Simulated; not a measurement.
Starting cell, ZrSiS (space group P4/nmm):

```
ZrSiS
1.0
    6.99600     0.00000     0.00000
    0.00000     3.49800     0.00000
    0.00000     0.00000     7.97281
Zr Si S
4 4 4
Direct
  0.00000   0.50000   0.72860
  0.50000   0.50000   0.72860
  0.25000   0.00000   0.27140
  0.75000   0.00000   0.27140
  0.00000   0.00000   0.00000
  0.50000   0.00000   0.00000
  0.25000   0.50000   0.00000
  0.75000   0.50000   0.00000
  0.25000   0.00000   0.62028
  0.75000   0.00000   0.62028
  0.00000   0.50000   0.37972
  0.50000   0.50000   0.37972
```

A phonon eigenvector at X = (0.5, 0.0, 0.0) is frozen into this cell: atom i moves by Q times the vector below, so Q is the largest atomic displacement, in Å. The cell is held. It is one choice among 2 degenerate patterns. (q is in reciprocal vectors of the primitive cell; the cell shown is doubled to hold the pattern.)

```json
[
 {"atom": "Zr1", "x": "0.000", "y": "-0.018", "z": "0.000"},
 {"atom": "Zr2", "x": "0.000", "y": "0.018", "z": "0.000"},
 {"atom": "Zr3", "x": "0.000", "y": "-0.037", "z": "0.000"},
 {"atom": "Zr4", "x": "0.000", "y": "0.037", "z": "0.000"},
 {"atom": "Si5", "x": "0.000", "y": "0.098", "z": "0.000"},
 {"atom": "Si6", "x": "0.000", "y": "-0.098", "z": "0.000"},
 {"atom": "Si7", "x": "0.000", "y": "0.199", "z": "0.000"},
 {"atom": "Si8", "x": "0.000", "y": "-0.199", "z": "0.000"},
 {"atom": "S9", "x": "0.000", "y": "1.000", "z": "0.000"},
 {"atom": "S10", "x": "0.000", "y": "-1.000", "z": "0.000"},
 {"atom": "S11", "x": "0.000", "y": "0.492", "z": "0.000"},
 {"atom": "S12", "x": "0.000", "y": "-0.492", "z": "0.000"}
]
```

The numbers are results of LDA (plane waves to 420 eV, PAW, scalar-relativistic), not measurements. k mesh 7×13×6 (Γ-centred), Fermi-Dirac smearing 0.05 eV. Energies are smeared free energies. With partly filled bands, energies and forces of such displacements shift with the k mesh and the smearing. ZrSiS is run without spin polarisation. ZrSiS was relaxed with its symmetry unable to fall. ΔE is measured from the undisplaced structure.

| Q (Å) | ΔE (meV/cell) |
|---|---|
| -0.280 | 975 |
| -0.187 | 433 |
| -0.093 | 108 |
| 0.000 | 0 |
| 0.093 | 108 |
| 0.187 | 433 |
| 0.280 | 975 |

**Question.** Which DFPT wavenumber at X = (0.5, 0.0, 0.0) belongs to this mode?
A) 286 cm⁻¹
B) 344 cm⁻¹
C) 175 cm⁻¹

**Answer.** A, 286 cm⁻¹. The curvature of the scan gives 286 cm⁻¹

(For displaced atoms, the force is minus the slope of the energy, and its curvature is a force constant, which sets phonon frequencies.)
